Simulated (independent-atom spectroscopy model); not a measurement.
# X-ray reflectivity of WS₂ / SrTiO₃

Calculated: specular X-ray reflectivity by Parratt recursion with Névot-Croce roughness and Henke factors; no beam divergence or background; θ is the grazing angle of incidence, not 2θ. Photon energy 8047.8 eV; layers from the top.

| layer | density (g/cm³) | thickness (nm) | roughness of its top (nm) |
| --- | --- | --- | --- |
| WS₂ | 7.13 | 7.75 | 0.62 |
| SrTiO₃ | 5.12 | substrate | 0.81 |

```csv
θ (°),log₁₀ R
0.1,-0.02
0.15,-0.03
0.2,-0.04
0.25,-0.06
0.3,-0.12
0.35,-0.51
0.4,-0.83
0.45,-1.14
0.5,-1.47
0.55,-1.81
0.6,-2.15
0.65,-2.43
0.7,-2.60
0.75,-2.68
0.8,-2.73
0.85,-2.80
0.9,-2.89
0.95,-3.03
1,-3.19
1.05,-3.38
1.1,-3.57
1.15,-3.76
1.2,-3.90
1.25,-3.98
1.3,-4.04
1.35,-4.09
1.4,-4.15
1.45,-4.24
1.5,-4.35
1.55,-4.49
1.6,-4.64
1.65,-4.80
1.7,-4.95
1.75,-5.07
1.8,-5.17
1.85,-5.24
1.9,-5.31
1.95,-5.39
2,-5.49
2.05,-5.60
2.1,-5.73
2.15,-5.87
2.2,-6.01
2.25,-6.15
2.3,-6.27
2.35,-6.38
2.4,-6.48
2.45,-6.58
2.5,-6.68
2.55,-6.79
```

The reflectivity stays below one half from 0.35° on. Away from its ends the grid shows no minima deeper than 0.02 in log₁₀ R, and log₁₀ R is -6.8 at 2.55°.
